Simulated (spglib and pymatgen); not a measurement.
```cif
data_F6La6O6
_chemical_formula_sum 'La6 O6 F6'
_space_group_name_H-M_alt 'R-3m :H'
_space_group_IT_number 166
_space_group_name_Hall '-R 3 2"'
_cell_length_a 4.04226
_cell_length_b 4.04226
_cell_length_c 20.17769
_cell_angle_alpha 90.000
_cell_angle_beta 90.000
_cell_angle_gamma 120.000
loop_
_atom_site_label
_atom_site_type_symbol
_atom_site_symmetry_multiplicity
_atom_site_Wyckoff_symbol
_atom_site_fract_x
_atom_site_fract_y
_atom_site_fract_z
_atom_site_occupancy
La1 La 6 c 0.00000 0.00000 0.25810 1
O1 O 6 c 0.00000 0.00000 0.37729 1
F1 F 6 c 0.00000 0.00000 0.12934 1
```

Problem. How many optical modes are there at Γ, of which symmetry, and which show in IR and Raman spectra?

Solution. Point group -3m, 6 atoms in the primitive cell, 18 modes. Γ = 3A1g + 3Eg + 3A2u + 3Eu. Acoustic: A2u + Eu. IR active: 2A2u + 2Eu. Raman active: 3A1g + 3Eg. Silent: none. (Labels as in phonopy's character tables, standard setting.)

The structure is the DFT-relaxed one (GGA, GGA+U or r2SCAN) of Materials Project entry mp-8111. By spglib and pymatgen, symprec 0.01 Å.
